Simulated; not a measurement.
An input:

Input:
```yaml
crystal:
  lattice:
    - [3.2547887669, 0.0, 0.0]
    - [-1.6273943834, 2.8187297561, 0.0]
    - [0.0, 0.0, 3.0888569661]
  atoms:
    - { symbol: Sn, position: [0.0, 0.0, 0.0] }
kpoints:
  mp_grid: { grid: [14, 14, 13] }
basis: { xc_grid: 2 }
hamiltonian:
  xc: pbe
  pseudopotentials: { paw: { folder: ./paw }, kind: paw }
scf:
  occupations: { method: gaussian, width: 0.1 }
relax:
  f_tol: 0.01
  max_steps: 60
  cell: { stress_tol: 0.008 }
output: { eigenvalues: true }
```

Task: How many symmetry operations and irreducible k-points will the run report?

Result: 24 operations, 168 of 2548 k-points.

Task: With a cutoff of 420 eV, how many plane waves at Γ?

Result: 563.

It took about 12 core-seconds (a rough figure) on shared server cores.

Space group P6/mmm (simple hexagonal). The start of the workflow was typed in or built on a structure type; neither database checked (COD, Materials Project) lists it. It is not the phase usual at ambient conditions (space group No. 141). Symmetry was held in the PBE relaxation; its stability against distortions is not shown here. Spin–orbit coupling is left out wherever it is not named.

Potentials: the earlier of the program's two PAW sets.

The program is a plane-wave DFT code.
